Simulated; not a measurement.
SiO$_{2}$ in space group P4_32_12 (No. 96; Si on 4a, O on 8b) at seven volumes, PBEsol (plane waves, PAW), shape and atoms relaxed at each. One row is withheld.

```
V (Å³/atom)  P (GPa)  gap on the k-mesh (eV)
-----------  -------  ----------------------
13.442          1.46                    5.67
13.885          0.90                    5.64
14.329          0.43                    5.60
14.772          0.01                    5.57
15.215             ?                       ?
15.658         -0.67                    5.52
16.101         -0.99                    5.50
```

Question: Fit the shown pressures and predict the withheld one.

Answer: P = (3/2)B₀(x^(7/2) − x^(5/2))[1 + (3/4)(B′ − 4)(x − 1)] with x = (V₀/V)^(2/3). Least squares on the six rows gives V₀ = 14.783 Å³/atom, B₀ = 13.1 GPa, B′ = 3.21. At V = 15.215, x = 0.9810 and P = -0.36 GPa. The run itself gave -0.38 GPa.

Question: Do the same for the gap.

Answer: A parabola in y = ln(V/V₀) gives E_g = 5.57 + (-0.9)y + (1)y² eV; at y = 0.0288 that is 5.54 eV. The run gave 5.54 eV.

The workflow started from a Materials Project entry (that database holds measured and hypothetical structures alike); the Crystallography Open Database files this formula in space group No. 96, but the cells were not matched. The structure is α-cristobalite: space group No. 96 is the mirror image of No. 92, and the two forms have the same energy, pressure and gap at each volume. Symmetry was held in the PBEsol relaxation; its stability against distortions is not shown here.

Potentials: the earlier of the program's two PAW sets. The files were generated under PBE; for other functionals the program regenerates the frozen cores, and for LDA and PBEsol the local potential too.
